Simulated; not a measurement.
Ge (diamond)

```yaml
crystal:
  lattice:
    - [0.00000, 5.62196, 5.62196]
    - [2.81098, 0.00000, 2.81098]
    - [2.81098, 2.81098, 0.00000]
  atoms:
    - { symbol: Ge, position: [0.00000, 0.00000, 0.00000] }
    - { symbol: Ge, position: [0.50000, 0.00000, 0.00000] }
    - { symbol: Ge, position: [0.12500, 0.25000, 0.25000] }
    - { symbol: Ge, position: [0.62500, 0.25000, 0.25000] }
```

The atoms are displaced by Q × the pattern below (from a DFPT mode at L = (0.5, 0.0, 0.0), largest move 1; Q in Å), at fixed cell. (q is in reciprocal vectors of the primitive cell; the cell shown is doubled to hold the pattern.)

| atom | x | y | z |
|---|---|---|---|
| Ge1 | -0.577 | 0.577 | 0.577 |
| Ge2 | 0.577 | -0.577 | -0.577 |
| Ge3 | 0.577 | -0.577 | -0.577 |
| Ge4 | -0.577 | 0.577 | 0.577 |

These are LDA (plane waves to 420 eV, PAW, scalar-relativistic) values and carry that method's errors. k mesh 5×10×10 (Γ-centred), Fermi-Dirac smearing 0.05 eV. E stands for the smeared free energy. With partly filled bands, energies and forces of such displacements shift with the k mesh and the smearing. Ge was relaxed with its symmetry unable to fall. The relaxation of Ge began in C2/m and ended in this group. ΔE is measured from the undisplaced structure. The last digit holds for this mesh only.

| Q (Å) | ΔE (meV/cell) |
|---|---|
| -0.180 | 718.3 |
| -0.150 | 513.8 |
| -0.120 | 337.5 |
| -0.090 | withheld |
| -0.060 | 88.4 |
| -0.030 | 22.3 |
| 0.000 | 0.0 |
| 0.030 | 22.3 |
| 0.060 | 88.4 |
| 0.090 | withheld |
| 0.120 | 337.5 |
| 0.150 | 513.8 |
| 0.180 | 718.3 |

Question: Fit an even polynomial form (powers 2, 4, 6) to the given rows and predict ΔE at Q = -0.090.

Answer: Least squares on the 11 given rows: ΔE = (24820)·Q² + (-104500)·Q⁴ + (699900)·Q⁶, in meV/cell with Q in Å; root-mean-square residual 0.24 meV/cell. At -0.090 the fit gives 194.6 meV/cell; the calculation gives 194.4 meV/cell, so the interpolation is off by 0.2 (+0.1 %). The quadratic term alone would give 201.0 meV/cell.

(A displaced cell: forces are minus the slopes of the energy, force constants its curvatures, and phonons follow from these.)
